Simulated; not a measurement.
Input:

Input:
```yaml
crystal:
  lattice:
    - [5.6927294634, 0.0, 0.0]
    - [-2.8463647317, 4.9300483322, 0.0]
    - [0.0, 0.0, 5.2123002448]
  atoms:
    - { symbol: Cs, position: [0.3333333333, 0.6666666667, 0.2758424134] }
    - { symbol: Cs, position: [0.6666666667, 0.3333333333, 0.7241575866] }
    - { symbol: Pt, position: [0.0, 0.0, 0.0] }
    - { symbol: C, position: [0.0, 0.0, 0.3785046499] }
    - { symbol: C, position: [0.0, 0.0, 0.6214953501] }
kpoints:
  mp_grid: { grid: [6, 6, 6] }
hamiltonian:
  xc: r2scan
  pseudopotentials: { kind: paw }
scf:
  occupations: { method: gaussian, width: 0.01 }
relax:
  f_tol: 0.01
  max_steps: 60
  cell: { stress_tol: 0.008 }
output: { eigenvalues: true }
```

Output (shortened):

```
Pseudopotential: Cs, paw, valence charge 9
Pseudopotential: Pt, paw, valence charge 18
Pseudopotential: C, paw, valence charge 4
Functional definition: r2SCAN
Crystal: 5 atoms, lattice volume = 146.285 Å³
Basis set: ecut = 500 eV, 3685 PW (Γ), exchange–correlation on 180×180×160 points (64 copies of the dense FFT grid, shifted against one another)
Bands: 27, of which v1, the nominal top of the filled ones, is band 22 counted from 1 (21 counted from 0)
Symmetry: 12 space group operations
Space group: P-3m1 (ITA 164), of the structure as read, at distance tolerance 5.3e-5 Å
k-points: 34 of 216
SCF iter   1: F=—  HF=-24412.836512 eV  |F-HF|=—  |Δ(HF+E_count)|=         —  Δρ=6.41e-3  dr2=9.12e-2  dr2_τ=3.31e-1  ethr=1.77e-3  ⟨swp⟩=8.1  Hψ=4741  notcnv=0
preconditioner: auto → Resta (q_TF=auto, 2.233 Å⁻¹)
SCF iter   2: F=—  HF=-24412.858136 eV  |F-HF|=—  |Δ(HF+E_count)|=   2.16e-2  Δρ=2.70e-3  dr2=1.00e-2  dr2_τ=5.13e-3  ethr=2.07e-4  ⟨swp⟩=3.0  Hψ=1764  notcnv=0  defer=34
SCF iter   3: F=—  HF=-24412.856091 eV  |F-HF|=—  |Δ(HF+E_count)|=   2.05e-3  Δρ=1.38e-3  dr2=2.69e-3  dr2_τ=1.57e-4  ethr=2.28e-5  ⟨swp⟩=2.0  Hψ=1371  notcnv=0  defer=34
SCF iter   4: F=—  HF=-24412.855326 eV  |F-HF|=—  |Δ(HF+E_count)|=   7.65e-4  Δρ=4.17e-4  dr2=2.94e-4  dr2_τ=1.22e-5  ethr=6.11e-6  ⟨swp⟩=2.2  Hψ=1535  notcnv=0  defer=34
SCF iter   5: F=—  HF=-24412.855286 eV  |F-HF|=—  |Δ(HF+E_count)|=   4.04e-5  Δρ=8.64e-5  dr2=1.29e-5  dr2_τ=5.10e-7  ethr=6.68e-7  ⟨swp⟩=2.0  Hψ=1420  notcnv=0  defer=34
SCF iter   6: F=—  HF=-24412.855314 eV  |F-HF|=—  |Δ(HF+E_count)|=   2.77e-5  Δρ=1.62e-5  dr2=5.79e-7  dr2_τ=1.16e-7  ethr=2.94e-8  ⟨swp⟩=2.0  Hψ=1474  notcnv=0  defer=34
SCF iter   7: F=-24412.855314 eV  HF=-24412.855314 eV  |F-HF|=3.55e-8  |Δ(HF+E_count)|=   3.11e-7  Δρ=3.77e-6  dr2=1.96e-8  dr2_τ=1.42e-9  ethr=2.27e-10  ⟨swp⟩=11.9  Hψ=4775  notcnv=0
SCF 1 converged in 7 iterations: F = -24412.855314 eV  dr2 = 1.96e-8
relax step   1: F+E_penalty+E_count = -24412.85531393 eV  Δ(F+E_penalty+E_count) = +0.000e0 eV  max|allowed force component| = 1.391e-1 eV/Å  Δτ_max = 0.0000 Å  P = +0.053 GPa  Ω = 146.285 Å³  (7 SCF iters, dr2 threshold 1.00e-7 eV, accepted)
Crystal: 5 atoms, lattice volume = 146.248 Å³
Basis set: ecut = 500 eV, 3709 PW (Γ), exchange–correlation on 180×180×160 points (64 copies of the dense FFT grid, shifted against one another)
iter 1 solved again at ethr=8.50e-8 eV; its pass at ethr=3.10e-3 eV (dr2=3.74e-5 eV) is discarded
SCF iter   1: F=—  HF=-24412.855567 eV  |F-HF|=—  |Δ(HF+E_count)|=         —  Δρ=1.65e-4  dr2=3.86e-5  dr2_τ=1.46e-4  ethr=8.50e-8  ⟨swp⟩=3.2  Hψ=5514  notcnv=0
preconditioner: auto → Resta (q_TF=auto, 2.233 Å⁻¹)
SCF iter   2: F=—  HF=-24412.855684 eV  |F-HF|=—  |Δ(HF+E_count)|=   1.17e-4  Δρ=7.82e-5  dr2=7.05e-6  dr2_τ=1.08e-6  ethr=8.50e-8  ⟨swp⟩=2.0  Hψ=1801  notcnv=0
SCF iter   3: F=—  HF=-24412.855683 eV  |F-HF|=—  |Δ(HF+E_count)|=   1.20e-6  Δρ=2.62e-5  dr2=1.33e-6  dr2_τ=2.28e-7  ethr=1.60e-8  ⟨swp⟩=2.0  Hψ=1422  notcnv=0
SCF iter   4: F=-24412.855683 eV  HF=-24412.855683 eV  |F-HF|=3.73e-8  |Δ(HF+E_count)|=   8.72e-8  Δρ=7.52e-6  dr2=1.21e-7  dr2_τ=9.36e-9  ethr=1.14e-9  ⟨swp⟩=6.0  Hψ=4005  notcnv=0
SCF 2 converged in 4 iterations: F = -24412.855683 eV  dr2 = 1.21e-7
relax step   2: F+E_penalty+E_count = -24412.85568285 eV  Δ(F+E_penalty+E_count) = -3.689e-4 eV  max|allowed force component| = 5.142e-2 eV/Å  Δτ_max = 0.0012 Å  P = +0.000 GPa  Ω = 146.248 Å³  energy of the carried Pulay correction = +3.278e-6 eV  (4 SCF …
Crystal: 5 atoms, lattice volume = 146.167 Å³
iter 1 solved again at ethr=6.77e-8 eV; its pass at ethr=3.10e-3 eV (dr2=2.98e-5 eV) is discarded
SCF iter   1: F=—  HF=-24412.855625 eV  |F-HF|=—  |Δ(HF+E_count)|=         —  Δρ=1.19e-4  dr2=2.93e-5  dr2_τ=6.97e-5  ethr=6.77e-8  ⟨swp⟩=2.9  Hψ=5177  notcnv=0
preconditioner: auto → Resta (q_TF=auto, 2.234 Å⁻¹)
SCF iter   2: F=—  HF=-24412.855736 eV  |F-HF|=—  |Δ(HF+E_count)|=   1.11e-4  Δρ=5.96e-5  dr2=8.72e-6  dr2_τ=1.77e-7  ethr=6.67e-8  ⟨swp⟩=2.0  Hψ=1700  notcnv=0
SCF iter   3: F=—  HF=-24412.855733 eV  |F-HF|=—  |Δ(HF+E_count)|=   2.86e-6  Δρ=1.58e-5  dr2=7.61e-7  dr2_τ=1.17e-7  ethr=1.98e-8  ⟨swp⟩=2.0  Hψ=1399  notcnv=0
SCF iter   4: F=—  HF=-24412.855734 eV  |F-HF|=—  |Δ(HF+E_count)|=   3.98e-7  Δρ=9.99e-6  dr2=2.07e-7  dr2_τ=2.90e-8  ethr=3.76e-10  ⟨swp⟩=6.3  Hψ=4382  notcnv=0
SCF iter   5: F=-24412.855734 eV  HF=-24412.855734 eV  |F-HF|=5.49e-9  |Δ(HF+E_count)|=   6.03e-8  Δρ=2.82e-6  dr2=3.23e-8  dr2_τ=3.08e-9  ethr=3.76e-10  ⟨swp⟩=5.4  Hψ=3636  notcnv=0
SCF 3 converged in 5 iterations: F = -24412.855734 eV  dr2 = 3.23e-8
relax step   3: F+E_penalty+E_count = -24412.85573389 eV  Δ(F+E_penalty+E_count) = -5.104e-5 eV  max|allowed force component| = 5.533e-3 eV/Å  Δτ_max = 0.0024 Å  P = +0.006 GPa  Ω = 146.167 Å³  energy of the carried Pulay correction = +1.047e-5 eV  (5 SCF …
Crystal: 5 atoms, lattice volume = 146.177 Å³
iter 1 solved again at ethr=1.70e-9 eV; its pass at ethr=3.10e-3 eV (dr2=7.49e-7 eV) is discarded
SCF iter   1: F=—  HF=-24412.855733 eV  |F-HF|=—  |Δ(HF+E_count)|=         —  Δρ=1.91e-5  dr2=8.31e-7  dr2_τ=3.71e-7  ethr=1.70e-9  ⟨swp⟩=2.2  Hψ=4827  notcnv=0
preconditioner: auto → Resta (q_TF=auto, 2.234 Å⁻¹)
SCF iter   2: F=—  HF=-24412.855733 eV  |F-HF|=—  |Δ(HF+E_count)|=   2.03e-7  Δρ=7.38e-6  dr2=9.37e-8  dr2_τ=2.59e-8  ethr=1.70e-9  ⟨swp⟩=2.0  Hψ=1462  notcnv=0
SCF iter   3: F=—  HF=-24412.855733 eV  |F-HF|=—  |Δ(HF+E_count)|=   1.65e-8  Δρ=2.99e-6  dr2=2.02e-8  dr2_τ=1.86e-9  ethr=2.13e-10  ⟨swp⟩=2.0  Hψ=1187  notcnv=0
SCF iter   4: F=—  HF=-24412.855733 eV  |F-HF|=—  |Δ(HF+E_count)|=  6.04e-10  Δρ=1.10e-6  dr2=3.56e-9  dr2_τ=1.28e-10  ethr=4.60e-11  ⟨swp⟩=2.3  Hψ=1359  notcnv=0
SCF iter   5: F=-24412.855733 eV  HF=-24412.855733 eV  |F-HF|=3.64e-11  |Δ(HF+E_count)|=   1.21e-9  Δρ=2.59e-7  dr2=1.33e-10  dr2_τ=3.91e-12  ethr=1.35e-12  ⟨swp⟩=3.3  Hψ=3792  notcnv=0
SCF 4 converged in 5 iterations: F = -24412.855733 eV  dr2 = 1.33e-10
relax step   4: F+E_penalty+E_count = -24412.85573337 eV  Δ(F+E_penalty+E_count) = +5.208e-7 eV  max|allowed force component| = 9.488e-4 eV/Å  Δτ_max = 0.0001 Å  P = -0.001 GPa  Ω = 146.177 Å³  energy of the carried Pulay correction = +9.560e-6 eV  (5 SCF …
Crystal: 5 atoms, lattice volume = 146.177 Å³
iter 1 solved again at ethr=4.32e-7 eV; its pass at ethr=3.10e-3 eV (dr2=1.90e-4 eV) is discarded
SCF iter   1: F=—  HF=-24412.855705 eV  |F-HF|=—  |Δ(HF+E_count)|=         —  Δρ=2.35e-5  dr2=1.74e-8  dr2_τ=7.02e-9  ethr=4.32e-7  ⟨swp⟩=3.4  Hψ=7229  notcnv=0
preconditioner: auto → Resta (q_TF=auto, 2.234 Å⁻¹)
SCF iter   2: F=—  HF=-24412.855735 eV  |F-HF|=—  |Δ(HF+E_count)|=   2.96e-5  Δρ=1.18e-5  dr2=4.85e-9  dr2_τ=7.22e-8  ethr=3.96e-11  ⟨swp⟩=3.5  Hψ=2317  notcnv=0
SCF iter   3: F=—  HF=-24412.855734 eV  |F-HF|=—  |Δ(HF+E_count)|=   3.76e-7  Δρ=3.65e-6  dr2=3.93e-10  dr2_τ=6.90e-9  ethr=1.10e-11  ⟨swp⟩=2.0  Hψ=1530  notcnv=0
SCF iter   4: F=—  HF=-24412.855734 eV  |F-HF|=—  |Δ(HF+E_count)|=   3.62e-8  Δρ=1.48e-7  dr2=3.18e-11  dr2_τ=5.21e-12  ethr=1.00e-12  ⟨swp⟩=2.0  Hψ=1530  notcnv=0
SCF iter   5: F=—  HF=-24412.855734 eV  |F-HF|=—  |Δ(HF+E_count)|=  2.18e-11  Δρ=7.62e-8  dr2=1.22e-11  dr2_τ=1.92e-12  ethr=1.00e-12  ⟨swp⟩=1.0  Hψ=918  notcnv=0
SCF iter   6: F=—  HF=-24412.855734 eV  |F-HF|=—  |Δ(HF+E_count)|=  3.64e-12  Δρ=2.77e-8  dr2=1.39e-12  dr2_τ=1.24e-13  ethr=1.00e-12  ⟨swp⟩=1.0  Hψ=918  notcnv=0
SCF iter   7: F=-24412.855734 eV  HF=-24412.855734 eV  |F-HF|=1.09e-11  |Δ(HF+E_count)|=  7.28e-12  Δρ=1.03e-8  dr2=1.91e-13  dr2_τ=1.28e-14  ethr=1.00e-12  ⟨swp⟩=5.6  Hψ=3723  notcnv=0
SCF 5 converged in 7 iterations: F = -24412.855734 eV  dr2 = 1.91e-13
relax step   5: F+E_penalty+E_count = -24412.85573446 eV  Δ(F+E_penalty+E_count) = -1.088e-6 eV  max|allowed force component| = 9.481e-4 eV/Å  Δτ_max = 0.0000 Å  P = -0.001 GPa  Ω = 146.177 Å³  stress off target by 1.89e-3 GPa  SCF on the basis re-selected at …
basis re-selected at this cell: Δ(F+E_penalty+E_count) = -1.088e-6 eV, ΔP =  0.000 GPa vs the last step
the relaxation is at rest under the 12 symmetry operations that the run kept from its start: a minimum is not shown …
SCF converged after 7 iterations
Stability not checked: this state was not tested for a lower state beside it, because too few of the mixer's solves of this state at the end of the SCF gave a …
Free energy (F): -24412.855734 eV
Harris-Foulkes:  -24412.855734 eV  (|F-HF|=1.09e-11)
Internal energy: -24412.855734 eV  (E = F + TS)
E sigma→0 (E₀):  -24412.855734 eV
Fermi energy:    7.467767 eV
--- Per-component energies (eV) ---
  E_band       = -504.755337
  E_kinetic    = 1100.117626
  E_local      = -4175.694689  (includes V_loc(G=0)·N_el)
  E_nonlocal   = 314.594193
  E_hartree    = 1654.758898
  E_xc         = -670.022490
  E_vxc        = -745.070861  (∫ρ·V_xc dr)
  E_paw        = -19867.983070  (= ΣΔE_a)
  E_vpaw       = -351.248426  (= ΣTr[D̂ρ^β])
  E_aug_tail   = 0.000160  (compensation charges beyond the density's cutoff)
  E_vtau       = 43.028848  (kinetic-family band-sum trace: ∫τ·v_τ [+ j·A + Jᵃ·Aᵃ] dr)
  E_ewald      = -2768.445078
  E_core_change = -0.181283  (= ΣΔE_core)
  E_smearing   =  0.000000  (= −TS)
  E_closure    = 0.000000  (closes the sum)
  Σ components = -24412.855734   (vs F -24412.855734, Δ=0.00e0)
  [band-id]    e_kinetic+e_local+e_nonlocal+2·e_hartree+e_vxc+e_vpaw+e_augmentation_tail+e_vtau = -504.755353   (vs E_band -504.755337, Δ=-1.59e-5)
--- Forces (eV/Å), atoms counted from 1 ---
  atom   1  Cs     0.00000000     0.00000000     0.00006729
  atom   2  Cs     0.00000000     0.00000000    -0.00006729
  atom   3  Pt     0.00000000     0.00000000     0.00000000
  atom   4  C      0.00000000     0.00000000     0.00094814
  atom   5  C      0.00000000     0.00000000    -0.00094814
  max |Σ_I F_I| component: 6.07e-18 eV/Å
--- Stress (GPa, compression-positive) ---
       -0.001892       0.000000       0.000000
        0.000000      -0.001892       0.000000
        0.000000       0.000000       0.001167
  P = ⅓ Tr σ = -0.0009 GPa (-0.009 kbar)
--- Band table (eV; the first three rows and the last of 34) ---
  k-point 0: bands = ["-92.4095", "-46.4322", "-45.8625", "-45.8625", "-16.2580", "-16.0555", "-7.7092", "-3.0591", "-2.9027", "-2.9027", "-2.4151", "-2.4151", "-2.4064", "0.1920", "1.1073", "3.8285", "3.8285", "4.1222", "4.1222", "4.6613", "5.2238", …
  k-point 1: bands = ["-92.4095", "-46.4322", "-45.8625", "-45.8625", "-16.2459", "-16.0659", "-7.6586", "-3.0489", "-2.8712", "-2.8712", "-2.4860", "-2.4444", "-2.4444", "-0.7188", "2.1879", "3.2288", "3.2288", "4.7322", "4.9366", "4.9366", "5.2290", …
  k-point 2: bands = ["-92.4095", "-46.4323", "-45.8625", "-45.8625", "-16.2159", "-16.0926", "-7.5509", "-3.0003", "-2.7887", "-2.7887", "-2.6744", "-2.5227", "-2.5227", "-1.5853", "2.7744", "2.7744", "3.4576", "4.8539", "5.2156", "5.2156", "6.0089", …
  k-point 33: bands = ["-92.4095", "-46.4323", "-45.8625", "-45.8625", "-16.1476", "-16.1476", "-7.5500", "-3.2214", "-3.2214", "-2.9205", "-2.6816", "-2.3267", "-2.3267", "-1.5255", "2.7190", "2.7190", "4.1735", "5.0097", "5.1726", "5.1726", "6.7073", …
--- Relaxed structure (4 steps of the walk, 4 accepted, 1 SCFs on fresh bases) ---
  F+E_penalty+E_count = -24412.85573446 eV   max|allowed force component| = 9.481e-4 eV/Å   (the final SCF, on the basis selected at the relaxed cell)
  cell:  # Å, volume = 146.1771 Å³
    - [5.686684966204363, 0.0, 0.0]
    - [-2.8433424831021816, 4.92481364405203, 0.0]
    - [0.0, 0.0, 5.219516257188053]
  atoms:
    - { symbol: Cs, position: [0.3333333333333333, 0.6666666666666667, 0.2751411909554515] }
    - { symbol: Cs, position: [0.6666666666666666, 0.3333333333333333, 0.7248588090445487] }
    - { symbol: Pt, position: [0.0, 0.0, 0.0] }
    - { symbol: C, position: [0.0, 0.0, 0.378802913139929] }
    - { symbol: C, position: [0.0, 0.0, 0.6211970868600711] }
```

Cost: very roughly 90 core-seconds on shared cores.

The workflow started from a Materials Project entry (that database holds measured and hypothetical structures alike); the Crystallography Open Database files this formula in space group No. 164, but the cells were not matched. Its standing as an ambient phase is unchecked. The r²SCAN relaxation kept the symmetry of its start; whether a distortion lowers the energy is not shown. No spin polarisation was allowed. Scalar-relativistic: spin–orbit coupling is off unless named, which matters more the heavier the elements.

Potentials: the later of the program's two PAW sets.

The program is a plane-wave DFT code.
